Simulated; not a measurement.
Input:

Input:
```yaml
crystal:
  lattice:
    - [2.3121355178, -3.8707734239, 0.0]
    - [2.3121355178, 3.8707734239, 0.0]
    - [0.0, 0.0, 4.5423277469]
  atoms:
    - { symbol: Ga, position: [0.6559459393, 0.3440540607, 0.4164036555] }
    - { symbol: Ga, position: [0.3440540607, 0.6559459393, 0.5835963445] }
    - { symbol: Ga, position: [0.8440540607, 0.1559459393, 0.9164036555] }
    - { symbol: Ga, position: [0.1559459393, 0.8440540607, 0.0835963445] }
kpoints:
  mp_grid: { grid: [10, 10, 9] }
basis: { xc_grid: 2 }
hamiltonian:
  xc: pbe
  pseudopotentials: { kind: paw }
scf:
  occupations: { method: gaussian, width: 0.1 }
relax:
  f_tol: 0.01
  max_steps: 60
  cell: { stress_tol: 0.008 }
output: { eigenvalues: true }
```

Output (shortened):

```
Pseudopotential: Ga, paw, valence charge 13
Functional definition: PBE
Crystal: 4 atoms, lattice volume = 81.305 Å³
Basis set: ecut = 420 eV, 1589 PW (Γ), exchange–correlation on 64×64×64 points (8 copies of the dense FFT grid, shifted against one another)
Bands: 32, of which v1, the nominal top of the filled ones, is band 26 counted from 1 (25 counted from 0)
Symmetry: 8 space group operations
Space group: Cmce (ITA 64), of the structure as read, at distance tolerance 4.3e-5 Å
k-points: 155 of 900
SCF 1 converged in 7 iterations: F = -15132.079096 eV  dr2 = 9.85e-8
relax step   1: F+E_penalty+E_count = -15132.07909592 eV  Δ(F+E_penalty+E_count) = +0.000e0 eV  max|allowed force component| = 2.172e-2 eV/Å  Δτ_max = 0.0000 Å  P = -0.030 GPa  Ω = 81.305 Å³  (7 SCF iters, dr2 threshold 1.00e-7 eV, accepted)
Crystal: 4 atoms, lattice volume = 81.236 Å³
SCF 2 converged in 5 iterations: F = -15132.079622 eV  dr2 = 1.57e-8
relax step   2: F+E_penalty+E_count = -15132.07962236 eV  Δ(F+E_penalty+E_count) = -5.264e-4 eV  max|allowed force component| = 1.669e-3 eV/Å  Δτ_max = 0.0030 Å  P = +0.029 GPa  Ω = 81.236 Å³  energy of the carried Pulay correction = +1.928e-5 eV  (5 SCF …
Crystal: 4 atoms, lattice volume = 81.281 Å³
Basis set: ecut = 420 eV, 1597 PW (Γ), exchange–correlation on 64×64×64 points (8 copies of the dense FFT grid, shifted against one another)
SCF 3 converged in 5 iterations: F = -15132.079871 eV  dr2 = 6.13e-9
relax step   3: F+E_penalty+E_count = -15132.07987128 eV  Δ(F+E_penalty+E_count) = -2.489e-4 eV  max|allowed force component| = 2.605e-3 eV/Å  Δτ_max = 0.0010 Å  P = +0.000 GPa  Ω = 81.281 Å³  energy of the carried Pulay correction = +6.773e-6 eV  (5 SCF …
Crystal: 4 atoms, lattice volume = 81.161 Å³
Basis set: ecut = 420 eV, 1593 PW (Γ), exchange–correlation on 64×64×64 points (8 copies of the dense FFT grid, shifted against one another)
SCF 4 converged in 6 iterations: F = -15132.080061 eV  dr2 = 4.72e-9
relax step   4: F+E_penalty+E_count = -15132.08006062 eV  Δ(F+E_penalty+E_count) = -1.893e-4 eV  max|allowed force component| = 2.785e-3 eV/Å  Δτ_max = 0.0031 Å  P = +0.066 GPa  Ω = 81.161 Å³  energy of the carried Pulay correction = +4.031e-5 eV  (6 SCF …
Crystal: 4 atoms, lattice volume = 81.368 Å³
Basis set: ecut = 420 eV, 1601 PW (Γ), exchange–correlation on 64×64×64 points (8 copies of the dense FFT grid, shifted against one another)
SCF 5 converged in 5 iterations: F = -15132.080008 eV  dr2 = 5.54e-9
relax step   5: F+E_penalty+E_count = -15132.08000786 eV  Δ(F+E_penalty+E_count) = +5.276e-5 eV  max|allowed force component| = 1.723e-3 eV/Å  Δτ_max = 0.0022 Å  P = -0.049 GPa  Ω = 81.368 Å³  energy of the carried Pulay correction = -1.733e-5 eV  (5 SCF …
Crystal: 4 atoms, lattice volume = 81.284 Å³
SCF 6 converged in 5 iterations: F = -15132.080043 eV  dr2 = 2.60e-9
relax step   6: F+E_penalty+E_count = -15132.08004311 eV  Δ(F+E_penalty+E_count) = -3.525e-5 eV  max|allowed force component| = 1.438e-3 eV/Å  Δτ_max = 0.0014 Å  P = -0.009 GPa  Ω = 81.284 Å³  energy of the carried Pulay correction = +6.017e-6 eV  (5 SCF …
Crystal: 4 atoms, lattice volume = 81.274 Å³
SCF 7 converged in 4 iterations: F = -15132.080064 eV  dr2 = 4.49e-9
relax step   7: F+E_penalty+E_count = -15132.08006401 eV  Δ(F+E_penalty+E_count) = -2.090e-5 eV  max|allowed force component| = 3.573e-5 eV/Å  Δτ_max = 0.0006 Å  P = +0.001 GPa  Ω = 81.274 Å³  energy of the carried Pulay correction = +8.664e-6 eV  (4 SCF …
Crystal: 4 atoms, lattice volume = 81.274 Å³
SCF 8 converged in 8 iterations: F = -15132.080038 eV  dr2 = 4.41e-13
relax step   8: F+E_penalty+E_count = -15132.08003755 eV  Δ(F+E_penalty+E_count) = +2.646e-5 eV  max|allowed force component| = 7.369e-5 eV/Å  Δτ_max = 0.0000 Å  P = +0.001 GPa  Ω = 81.274 Å³  stress off target by 3.30e-3 GPa  SCF on the basis re-selected at …
SCF converged after 8 iterations
Free energy (F): -15132.080038 eV
Harris-Foulkes:  -15132.080038 eV  (|F-HF|=3.64e-12)
Internal energy: -15132.075246 eV  (E = F + TS)
E sigma→0 (E₀):  -15132.077642 eV
Entropy (-TS):   -0.004791 eV (-1.198 meV/atom)
Fermi energy:    8.560586 eV
--- Per-component energies (eV) ---
  E_band       = -200.624610
  E_kinetic    = 459.856715
  E_local      = -7695.385674  (includes V_loc(G=0)·N_el)
  E_nonlocal   = 1690.546343
  E_hartree    = 3602.365711
  E_xc         = -276.773724
  E_vxc        = -231.963605  (∫ρ·V_xc dr)
  E_paw        = -7945.557213  (= ΣΔE_a)
  E_vpaw       = -1628.409359  (= ΣTr[D̂ρ^β])
  E_aug_tail   = -0.000466  (compensation charges beyond the density's cutoff)
  E_ewald      = -4967.126937
  E_smearing   = -0.004791  (= −TS)
  E_closure    = 0.000000  (closes the sum)
  Σ components = -15132.080038   (vs F -15132.080038, Δ=0.00e0)
--- Forces (eV/Å), atoms counted from 1 ---
  atom   1  Ga     0.00000000     0.00007369     0.00000983
  atom   2  Ga     0.00000000    -0.00007369    -0.00000983
  atom   3  Ga     0.00000000    -0.00007369     0.00000983
  atom   4  Ga     0.00000000     0.00007369    -0.00000983
  max |Σ_I F_I| component: 1.39e-17 eV/Å
--- Stress (GPa, compression-positive) ---
        0.001630       0.000000       0.000000
        0.000000      -0.001044       0.000000
        0.000000       0.000000       0.003300
  P = ⅓ Tr σ = 0.0013 GPa (0.013 kbar)
--- Band table (eV; the first three rows and the last of 155) ---
  k-point 0: bands = ["-6.4798", "-6.4726", "-6.4440", "-6.4288", "-6.4092", "-6.3884", "-6.3283", "-6.2892", "-6.2625", "-6.2490", "-6.2413", "-6.2309", "-6.2238", "-6.1886", "-6.1729", "-6.1193", "-6.0775", "-6.0646", "-6.0439", "-5.9666", "-2.1905", …
  k-point 1: bands = ["-6.4791", "-6.4739", "-6.4378", "-6.4338", "-6.4090", "-6.3844", "-6.3304", "-6.3095", "-6.2645", "-6.2493", "-6.2428", "-6.2218", "-6.2115", "-6.1829", "-6.1825", "-6.1101", "-6.0772", "-6.0642", "-6.0448", "-5.9699", "-2.1018", …
  k-point 2: bands = ["-6.4836", "-6.4570", "-6.4435", "-6.4381", "-6.4079", "-6.3820", "-6.3369", "-6.3175", "-6.2894", "-6.2781", "-6.2179", "-6.2112", "-6.2002", "-6.1793", "-6.1727", "-6.0932", "-6.0759", "-6.0640", "-6.0475", "-5.9803", "-1.8357", …
  k-point 154: bands = ["-6.5084", "-6.4888", "-6.4299", "-6.4213", "-6.4212", "-6.4077", "-6.3763", "-6.3511", "-6.2801", "-6.2538", "-6.1929", "-6.1878", "-6.1571", "-6.1478", "-6.1444", "-6.1263", "-6.0713", "-6.0603", "-6.0260", "-6.0107", "0.8292", …
--- Relaxed structure (7 steps of the walk, 7 accepted, 1 SCFs on fresh bases) ---
  F+E_penalty+E_count = -15132.08003755 eV   max|allowed force component| = 7.369e-5 eV/Å   (the final SCF, on the basis selected at the relaxed cell)
  cell:  # Å, volume = 81.2744 Å³
    - [2.29024755982984, -3.871328541681725, -1.9703850147719442e-18]
    - [2.29024755982984, 3.871328541681725, 1.9703850147719458e-18]
    - [0.0, 2.3122341569806626e-18, 4.583329827300337]
  atoms:
    - { symbol: Ga, position: [0.6563289696284966, 0.34367103037150337, 0.4176589770340781] }
    - { symbol: Ga, position: [0.34367103037150337, 0.6563289696284966, 0.5823410229659219] }
    - { symbol: Ga, position: [0.8436710303715034, 0.15632896962849663, 0.9176589770340782] }
    - { symbol: Ga, position: [0.15632896962849663, 0.8436710303715034, 0.08234102296592197] }
```

Cost: around 2.3 core-minutes (rough) on shared cores.

The cell was relaxed with PBE under the symmetry of its start. Spin–orbit coupling is left out wherever it is not named.

Potentials: the later of the program's two PAW sets.

The program is a plane-wave DFT code.
